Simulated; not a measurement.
Cd$_{2}$TeSe in space group P-4m2 (No. 115; Cd on 2g, Te on 1d, Se on 1b), the unnamed program at the PBE level (PAW), all energies at zero smearing, with the estimated change up to a 700 eV cutoff added, with one set of potentials and settings (totals compare only within such a set). Cell of 4 atoms (2 Cd, 1 Te, 1 Se): -28960.084 eV.

```
element                reference phase  E (eV/atom)
-------  -----------------------------  -----------
Cd       P6_3/mmc, 2 atoms in the cell   -8254.4547
Te         P3_221, 3 atoms in the cell   -6979.9590
Se         P3_121, 3 atoms in the cell   -5469.0798
```

Formation energy per atom, worked out: (-28960.084 − 2×(-8254.4547) − 1×(-6979.9590) − 1×(-5469.0798))/4 = -0.534 eV/atom (-52 kJ per mol of atoms), at 0 K, without zero-point energy or fitted corrections.

The first step of the workflow began from a Materials Project structure, measured or hypothetical; the Crystallography Open Database copy checked does not list it. Whether it is the stable phase at ambient conditions was not checked. The PBE relaxation kept the symmetry of its start; whether a distortion lowers the energy is not shown. The references are the lowest solids computed at this level, not always the standard phases. Scalar-relativistic: spin–orbit coupling is off unless named, which matters more the heavier the elements.

Potentials: the later of the program's two PAW sets.
